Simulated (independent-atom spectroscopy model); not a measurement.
Electron backscattering and penetration of InPt

Material: InPt, density 13.606 g/cm³ (from a DFT-relaxed cell). Monte Carlo simulation with 6000 electron tracks, free-atom Dirac elastic cross sections and the Joy-Luo stopping power; no straggling, secondaries or channelling.

Beam tilt 70° from the normal.

```
beam (keV)  backscatter coefficient  mean exit energy / beam energy  depth holding 99 % of tracks (nm)  median deposition depth (nm)  radius holding 90 % of exits (nm)
         7                     0.67                            0.83                                130                            29                                 69
        25                     0.68                            0.86                                880                           240                                480
        50                     0.69                            0.87                               2700                           730                               1400
```

Run: 1.1 s of CPU time on 1 thread of Intel(R) Xeon(R) Processor @ 2.60GHz (shared host), peak memory 0.87 GiB.
